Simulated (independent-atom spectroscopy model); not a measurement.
# X-ray reflectivity of TiSi₂ / GaAs

Simulated: specular X-ray reflectivity by Parratt recursion with Névot-Croce roughness and Henke factors; no beam divergence or background; θ is the grazing angle of incidence, not 2θ. Photon energy 8047.8 eV; layers from the top.

```
layer  density (g/cm³)  thickness (nm)  roughness of its top (nm)
TiSi₂              3.6            6.79                        0.5
 GaAs             5.32       substrate                       0.99
```

(θ (°), log₁₀ R): (0.100, -0.02), (0.150, -0.03), (0.200, -0.04), (0.250, -0.06), (0.300, -0.17), (0.350, -1.45), (0.400, -2.09), (0.450, -2.26), (0.500, -2.29), (0.550, -2.33), (0.600, -2.42), (0.650, -2.54), (0.700, -2.69), (0.750, -2.87), (0.800, -3.06), (0.850, -3.27), (0.900, -3.48), (0.950, -3.66), (1.000, -3.79), (1.050, -3.87), (1.100, -3.92), (1.150, -3.97), (1.200, -4.03), (1.250, -4.10), (1.300, -4.19), (1.350, -4.30), (1.400, -4.41), (1.450, -4.53), (1.500, -4.65), (1.550, -4.76), (1.600, -4.86), (1.650, -4.95), (1.700, -5.03), (1.750, -5.11), (1.800, -5.18), (1.850, -5.26), (1.900, -5.34), (1.950, -5.43), (2.000, -5.52), (2.050, -5.61), (2.100, -5.71), (2.150, -5.80), (2.200, -5.89), (2.250, -5.98), (2.300, -6.07), (2.350, -6.15), (2.400, -6.24), (2.450, -6.33), (2.500, -6.42), (2.550, -6.51)

The reflectivity stays below one half from 0.35° on. Away from its ends the grid shows no minima deeper than 0.02 in log₁₀ R, and log₁₀ R is -6.5 at 2.55°.
